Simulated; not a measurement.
A starting guess for Ce:

```
CELL_PARAMETERS angstrom
      0.00000     2.58000     2.58000
      2.58000     0.00000     2.58000
      2.58000     2.58000     0.00000
ATOMIC_POSITIONS crystal
  Ce 0.00000 0.00000 0.00000
```
Starting moments (μB, in the order of the atoms Ce): 1.0.

Question: What pressure does PBE in a plane-wave PAW code find here?

Answer: -5.2 GPa.

Question: Cell and atoms are relaxed under the start's symmetry. What changes?

Answer: The volume shrinks by 22.8 % and the energy changes by -184 meV/atom; space group Fm-3m. Structure at the end of this first relaxation, on a coarse k-mesh:
```
CELL_PARAMETERS angstrom
      0.00000     2.36701     2.36701
      2.36701     0.00000     2.36701
      2.36701     2.36701     0.00000
ATOMIC_POSITIONS crystal
  Ce 0.00000 0.00000 0.00000
```

The cell was relaxed with PBE under the symmetry of its start. The workflow began spin-polarised and lost its moments. The 4f shell is in the valence. No Hubbard U is applied. Scalar-relativistic: spin–orbit coupling is off unless named, which matters more the heavier the elements.

Potentials: the earlier of the program's two PAW sets.
